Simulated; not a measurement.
Input:

CuI:
```
CELL_PARAMETERS angstrom
      4.16198     0.00000     0.00000
     -2.08099     3.60438     0.00000
      0.00000     0.00000     9.51405
ATOMIC_POSITIONS crystal
  Cu 0.49991 0.00000 0.33333
  Cu 0.00000 0.49991 0.66667
  Cu 0.50009 0.50009 0.00000
  I  0.49998 0.00000 0.83333
  I  0.00000 0.49998 0.16667
  I  0.50002 0.50002 0.50000
```

This is the PBEsol-relaxed structure.

Problem. All from PBEsol in a plane-wave PAW code, unless another level is named. Predict the electronic dielectric constant ε∞ (DFPT).

Solution. 8.09 (xx = yy), 9.44 (zz).

Problem. And the Born charges (a third of the trace)?

Solution. Cu +1.10, I -1.10 e.

Space group P3_121, with the atoms only very slightly off the positions of P6_422. The start of the workflow was typed in or built on a structure type; neither database checked (COD, Materials Project) lists it. It is not the phase usual at ambient conditions (space group No. 216). The PBEsol relaxation kept the symmetry of its start; its stability against distortions is not shown here. The workflow began spin-polarised and lost its moments. Spin–orbit coupling is left out wherever it is not named.

Potentials: the later of the program's two PAW sets.
